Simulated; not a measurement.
A starting guess for Re₂B:

```yaml
crystal:
  lattice:
    - [4.06973, 0.00000, 0.00000]
    - [0.00000, 4.06973, 0.00000]
    - [0.00000, 0.00000, 6.20979]
  atoms:
    - { symbol: Re, position: [0.00000, 0.00000, 0.00000] }
    - { symbol: Re, position: [0.50000, 0.50000, 0.00000] }
    - { symbol: Re, position: [0.50000, 0.00000, 0.27000] }
    - { symbol: Re, position: [0.00000, 0.50000, 0.73000] }
    - { symbol: B, position: [0.50000, 0.00000, 0.70000] }
    - { symbol: B, position: [0.00000, 0.50000, 0.30000] }
```

Question: What pressure and largest force component does PBE in a plane-wave PAW code find here?

Answer: -32.0 GPa and 1.12 eV/Å.

Question: Cell and atoms are relaxed under the start's symmetry. What changes?

Answer: The volume shrinks by 27.3 % and the energy changes by -896 meV/atom; space group P4/nmm. Structure at the end of this first relaxation, on a coarse k-mesh:
```yaml
crystal:
  lattice:
    - [3.53599, 0.00000, 0.00000]
    - [0.00000, 3.53599, 0.00000]
    - [0.00000, 0.00000, 5.98316]
  atoms:
    - { symbol: Re, position: [0.00000, 0.00000, 0.00000] }
    - { symbol: Re, position: [0.50000, 0.50000, 0.00000] }
    - { symbol: Re, position: [0.50000, 0.00000, 0.34899] }
    - { symbol: Re, position: [0.00000, 0.50000, 0.65101] }
    - { symbol: B, position: [0.50000, 0.00000, 0.71093] }
    - { symbol: B, position: [0.00000, 0.50000, 0.28907] }
```

The cell is a constructed one: a structure type filled with these elements; neither database checked (COD, Materials Project) lists it. Whether it is the stable phase at ambient conditions was not checked. The cell was relaxed with PBE under the symmetry of its start; its stability against distortions is not shown here. No spin polarisation was allowed. Scalar-relativistic: spin–orbit coupling is off unless named, which matters more the heavier the elements.

Potentials: the earlier of the program's two PAW sets.
